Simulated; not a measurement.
Ta (hcp (Mg type), space group No. 194) at seven volumes, PBEsol in a plane-wave PAW code, shape and atoms relaxed at each. One row is withheld.

```
V (Å³/atom)  P (GPa)
-----------  -------
16.482         22.40
17.026         13.81
17.569          6.42
18.113         -0.01
18.656         -5.60
19.199             ?
19.743        -14.62
```

Fit the shown pressures and predict the withheld one.

P = (3/2)B₀(x^(7/2) − x^(5/2))[1 + (3/4)(B′ − 4)(x − 1)] with x = (V₀/V)^(2/3). Least squares on the six rows gives V₀ = 18.111 Å³/atom, B₀ = 199 GPa, B′ = 3.74. At V = 19.199, x = 0.9619 and P = -10.41 GPa. The run itself gave -10.44 GPa.

Space group P6_3/mmc (hcp (Mg type)). The start of the workflow was typed in or built on a structure type; the Crystallography Open Database copy checked does not list it. It is not the phase usual at ambient conditions (space group No. 229). Symmetry was held in the PBEsol relaxation. At this level the phase is dynamically unstable (imaginary phonons). The run is not spin-polarised. Scalar-relativistic: spin–orbit coupling is off unless named, which matters more the heavier the elements.

Potentials: the earlier of the program's two PAW sets. The files were generated under PBE; for other functionals the program regenerates the frozen cores, and for LDA and PBEsol the local potential too.
